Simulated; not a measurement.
TiN (rock salt), relaxed with PBEsol (plane waves, PAW): a = b = c = 4.204 Å, α = β = γ = 90.00°.

| Property | Result |
|---|---|
| ΔH_f (eV/atom) | -1.91 |
| B₀ by P(V) fit (GPa) | 300 |
| K_Hill (GPa) | 300 |
| G_Hill (GPa) | 202 |
| highest Γ mode, no LO–TO term (cm⁻¹) | 534 |
| Θ_D (K) | 948 |

Question: The same phase is relaxed and computed with r²SCAN in the same code. What are the cell and these values now?

Answer: a = b = c = 4.233 Å, α = β = γ = 90.00°.

- ΔH_f (eV/atom) = -1.93
- B₀ by P(V) fit (GPa) = 295
- K_Hill (GPa) = 296
- G_Hill (GPa) = 202
- highest Γ mode, no LO–TO term (cm⁻¹) = 521
- Θ_D (K) = 949

All cells were relaxed under the symmetry of their starts (and spin orders); stability against distortions was not tested throughout. Rows with no word on spin ran without spin polarisation.

Potentials: the earlier of the program's two PAW sets. The files were generated under PBE; for other functionals the program regenerates the frozen cores, and for LDA and PBEsol the local potential too.

The program is a plane-wave DFT code.

Formation energies count from the lowest solids of the elements computed at the same level, not from gases.
